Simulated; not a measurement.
The cell whose phonons are given is a generated cell of NbRu: the first start was made by placing the elements on the sites of a structure type, and the end was not matched to a known phase here, so it may be hypothetical.

Phonons of a relaxed structure of NbRu by density-functional perturbation theory (low response-accuracy setting, no LO–TO term) at Γ and zone-boundary points with q components 0 or ½ of the primitive reciprocal vectors. Method: PBEsol (plane waves to 420 eV, PAW, scalar-relativistic). Γ-centred k-mesh 12×16×8, Fermi–Dirac smearing 0.05 eV. The values are rounded to 5 cm⁻¹; in metals and narrow-gap cells they move by 10 % and more with mesh and smearing.

```
CELL_PARAMETERS angstrom
      4.55721     0.00000     0.00000
      0.00000     3.03610     0.00000
     -1.54016     0.00000     6.70517
ATOMIC_POSITIONS crystal
  Nb 0.69060 0.00000 0.32341
  Nb 0.30940 0.00000 0.67659
  Nb 0.00000 0.00000 0.00000
  Ru 0.50000 0.50000 0.00000
  Ru 0.20583 0.50000 0.34789
  Ru 0.79417 0.50000 0.65211
```

Space group P2/m (No. 10).

```
q                                                              wavenumbers (cm⁻¹; i marks imaginary)
-----------  ---------------------------------------------------------------------------------------
Γ                      125i, 0 (×3), 115 (×3), 120, 125, 140, 145, 150, 165, 175, 205 (×2), 215, 230
Y (½, 0, 0)   120i, 80, 85, 90, 100, 115, 120, 135, 140, 150 (×2), 155, 170, 185, 195, 200, 220, 245
Z (0, ½, 0)  95, 100, 115, 120, 140 (×2), 150, 155, 160, 180, 185 (×2), 190, 205, 210, 215, 235, 265
C (½, ½, 0)  90i, 90, 105, 115, 125, 135, 140, 145, 150, 165, 170, 175, 205, 210, 230, 235, 245, 250
```

It is dynamically unstable: imaginary modes at Γ (125i cm⁻¹), Y (½, 0, 0) (120i cm⁻¹), C (½, ½, 0) (90i cm⁻¹).

No spin polarisation in the result.
